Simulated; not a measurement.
# Ti2InGa: course of a relaxation

These are results of DFT PBE, scalar-relativistic, plane waves, PAW, not measurements. Settings: 420 eV cutoff, 10×10×10 k-mesh, Gaussian smearing of 0.10 eV, no spin polarisation.

What was changed: 2 of 4 In sites taken by Ga, cell and atoms relaxed.

Command:

```bash
dft run input.yaml --threads 1 --pin off --max-ram 2560MiB --backend cpu --events-out ev --progress --plain --runs-dir out
```

Input:

```yaml
crystal:
  lattice:
    - [5.8156277958, 0.0, 0.0]
    - [0.0, 5.8156277958, 0.0]
    - [-2.9078138979, -2.9078138979, 4.1296186683]
  atoms:
    - { symbol: Ti, position: [0.5, 0.5, 0.5] }
    - { symbol: Ti, position: [0.5, 0.0, 0.5] }
    - { symbol: Ti, position: [0.0, 0.5, 0.5] }
    - { symbol: Ti, position: [0.0, 0.0, 0.5] }
    - { symbol: Ga, position: [0.0, 0.0, 0.0] }
    - { symbol: Ga, position: [0.0, 0.5, 0.0] }
    - { symbol: In, position: [0.5, 0.0, 0.0] }
    - { symbol: In, position: [0.5, 0.5, 0.0] }
basis:
  ecutwfc: 420
kpoints:
  mp_grid: { grid: [10, 10, 10] }
hamiltonian:
  xc: pbe
scf:
  occupations: { method: gaussian, width: 0.1 }
output:
  forces: true
  stress: true
  eigenvalues: true
  write_density: true
  write_potential: true
  elf: true
  volumetric_format: npy
relax:
  adjacent_minimum: "off"
  f_tol: 0.015
  max_steps: 60
  cell: { stress_tol: 0.15 }
```

F is the free energy. Steps run on the plane waves of an earlier cell, but the last one, and at times one on the way, on a freshly chosen basis, so a repeated geometry can differ a little in energy.

Steps:

```csv
step,F − F(1) (eV),largest force component (eV/Å),V (Å³/atom),P (GPa)
1,0.0000,0.000,17.459,0.74
2,0.0018,0.000,17.751,-1.00
3,-0.0032,0.000,17.579,0.00
4,-0.0035,0.000,17.579,0.00
```

Relaxed structure:

```yaml
crystal:
  lattice:
    - [5.80722, 0.00000, 0.00000]
    - [0.00000, 5.84157, 0.00000]
    - [-2.90361, -2.92078, 4.14567]
  atoms:
    - { symbol: Ti, position: [0.50000, 0.50000, 0.50000] }
    - { symbol: Ti, position: [0.50000, 0.00000, 0.50000] }
    - { symbol: Ti, position: [0.00000, 0.50000, 0.50000] }
    - { symbol: Ti, position: [0.00000, 0.00000, 0.50000] }
    - { symbol: Ga, position: [0.00000, 0.00000, 0.00000] }
    - { symbol: Ga, position: [0.00000, 0.50000, 0.00000] }
    - { symbol: In, position: [0.50000, 0.00000, 0.00000] }
    - { symbol: In, position: [0.50000, 0.50000, 0.00000] }
```

The structure is orthorhombic, space group Cmmm (No. 65). Conventional cell: a = 5.807 Å, b = 8.291 Å, c = 2.921 Å, α = 90.00°, β = 90.00°, γ = 90.00°. Ti (site symmetry 2/m) has 4 Ti at 2.90 to 2.92 Å and 4 Ga at 2.92 Å and 4 In at 2.92 Å as nearest neighbours. Around Ga (site symmetry mmm) lie 2 In at 2.90 Å and 2 Ga at 2.92 Å and 8 Ti at 2.92 Å. In (site symmetry mmm) has 2 Ga at 2.90 Å and 2 In at 2.92 Å and 8 Ti at 2.92 Å as nearest neighbours.

The run converged. Time: 5.8 min on 1 thread of Arm Neoverse V2, on a shared host, peak memory 1.2 GiB.